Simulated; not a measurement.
LuAlO₃ in a hypothetical hexagonal form (the known compound is an orthorhombic perovskite, Pbnm): P6₃/mmc (No. 194), hP10; a = 3.3661 Å, b = 3.3661 Å, c = 11.4733 Å, α = 90.00°, β = 90.00°, γ = 120.00°; Lu 2a (0.000, 0.000, 0.000); Al 2c (0.333, 0.667, 0.250); O 4f (0.333, 0.667, 0.091); O 2b (0.000, 0.000, 0.250). Level of theory: PBEsol (plane waves to 420 eV, PAW, scalar-relativistic). Element references, the lowest calculated here: Al (Fm-3m), Lu (P6₃/mmc, non-magnetic), O (C2/m, ferromagnetic, forced by one molecule a cell; α-O2 is antiferromagnetic); gases are represented by their molecular solids.

Total energies (eV/atom, σ → 0; comparable only within this code, potentials and settings):

| phase | E (eV/atom) |
|---|---|
| LuAlO3 (P6₃/mmc) | -3365.481 |
| Al (Fm-3m) | -524.548 |
| Lu (P6₃/mmc) | -14611.484 |
| O (C2/m) | -558.291 |

Problem. What is the formation energy of this P6₃/mmc form of LuAlO3 from the elements?

Solution. E_f = -3365.481 − [1 × (-14611.484) + 1 × (-524.548) + 3 × (-558.291)] / 5 = -3.30 eV/atom (-16.5 eV per formula unit).

Static energies, no anion corrections, no zero-point energy. Values are rounded to 0.01 eV/atom. The compounds carry no spin polarisation.
